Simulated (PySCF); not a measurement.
A molecule has these computed properties:

* **highest occupied level (B3LYP/def2-TZVPD, PySCF; gas phase, geometry TPSSh-D3(BJ)/def2-TZVP)**: -13.82 eV
* **mean static polarisability (B3LYP/def2-TZVPD, PySCF; gas phase, geometry TPSSh-D3(BJ)/def2-TZVP)**: 46.2 bohr³
* **mean static polarisability (PBE/def2-TZVPD, PySCF; gas phase, geometry TPSSh-D3(BJ)/def2-TZVP)**: 47.5 bohr³
* **orbital gap (PBE/def2-TZVPD, PySCF; gas phase, geometry TPSSh-D3(BJ)/def2-TZVP)**: 5.55 eV
* **highest occupied level (PBE/def2-TZVPD, PySCF; gas phase, geometry TPSSh-D3(BJ)/def2-TZVP)**: -12.83 eV
* **orbital gap (B3LYP/def2-TZVPD, PySCF; gas phase, geometry TPSSh-D3(BJ)/def2-TZVP)**: 7.09 eV

To which candidate do these values belong?
(A) AlCl (SMILES [Al][Cl])
(B) C2H3I (SMILES C=CI)
(C) C2H6Al+ (SMILES [CH3][Al+][CH3])
(D) CH2Cl+ (SMILES [CH2+]Cl)

C, C2H6Al+ (SMILES [CH3][Al+][CH3]). The others differ: C2H3I (SMILES C=CI) has highest occupied level -6.06 eV (PBE/def2-TZVPD, PySCF; gas phase, geometry B3LYP-D3(BJ)/def2-TZVP) and mean static polarisability 63.8 bohr³ (PBE/def2-TZVPD, PySCF; gas phase, geometry B3LYP-D3(BJ)/def2-TZVP); CH2Cl+ (SMILES [CH2+]Cl) has mean static polarisability 21.5 bohr³ (PBE/def2-TZVPD, PySCF; gas phase, geometry B3LYP-D3(BJ)/def2-TZVP) and orbital gap 2.98 eV (PBE/def2-TZVPD, PySCF; gas phase, geometry B3LYP-D3(BJ)/def2-TZVP); AlCl (SMILES [Al][Cl]) has highest occupied level -6.09 eV (PBE/def2-TZVPD, PySCF; gas phase, geometry PBE0-D3(BJ)/def2-TZVPD) and orbital gap 3.69 eV (PBE/def2-TZVPD, PySCF; gas phase, geometry PBE0-D3(BJ)/def2-TZVPD).
